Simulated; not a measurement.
GaN (rock salt, Fm-3m), plane-wave PAW PBEsol: ε∞ = 8.21, cell volume 18.79 Å³. Infrared-active transverse modes:

```
ω_TO (cm⁻¹)  oscillator strength S_xx (e²/amu)
-----------  ---------------------------------
247.7                                    1.095
```

### Question
Compute the static dielectric constant.

### Answer
Each mode adds (4.921e7/V) S/ω²: 46.72. So ε0 = 54.9.

### Question
What LO frequency does the Lyddane–Sachs–Teller relation give?

### Answer
ω_LO = ω_TO √(ε0/ε∞) = 641 cm⁻¹.

This is a known high-pressure phase of the composition, computed here at zero pressure and temperature. The PBEsol relaxation kept the symmetry of its start; whether a distortion lowers the energy is not shown. Spin–orbit coupling is left out wherever it is not named.

Potentials: the earlier of the program's two PAW sets. The files were generated under PBE; for other functionals the program regenerates the frozen cores, and for LDA and PBEsol the local potential too.
